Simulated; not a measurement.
Cs3HSe2O8 in space group C2/m (No. 12; Pearson symbol mS28) at seven volumes, LDA (plane waves, PAW), shape and atoms relaxed at each. One row is withheld.

```
V (Å³/atom)  P (GPa)  gap on the k-mesh (eV)
-----------  -------  ----------------------
16.140          3.74                    4.11
16.672             ?                       ?
17.204          0.99                    4.05
17.736          0.00                    4.03
18.268         -0.80                    4.00
18.800         -1.38                    3.98
19.332         -1.63                    3.99
```

Question: Fit the shown pressures and predict the withheld one.

Answer: P = (3/2)B₀(x^(7/2) − x^(5/2))[1 + (3/4)(B′ − 4)(x − 1)] with x = (V₀/V)^(2/3). Least squares on the six rows gives V₀ = 17.722 Å³/atom, B₀ = 28.0 GPa, B′ = 7.97. At V = 16.672, x = 1.0416 and P = 2.17 GPa. The run itself gave 2.22 GPa.

Question: Do the same for the gap.

Answer: A parabola in y = ln(V/V₀) gives E_g = 4.02 + (-0.7)y + (3)y² eV; at y = -0.0611 that is 4.08 eV. The run gave 4.08 eV.

The workflow started from a Materials Project entry (that database holds measured and hypothetical structures alike); the Crystallography Open Database files this formula in space group No. 12, but the cells were not matched. Its standing as an ambient phase is unchecked. The cell was relaxed with LDA under the symmetry of its start; of distortions, only those at the zone centre were tested, and one mode there is imaginary (36i cm⁻¹), so the structure is held by its symmetry. Scalar-relativistic: spin–orbit coupling is off unless named, which matters more the heavier the elements.

Potentials: the later of the program's two PAW sets.
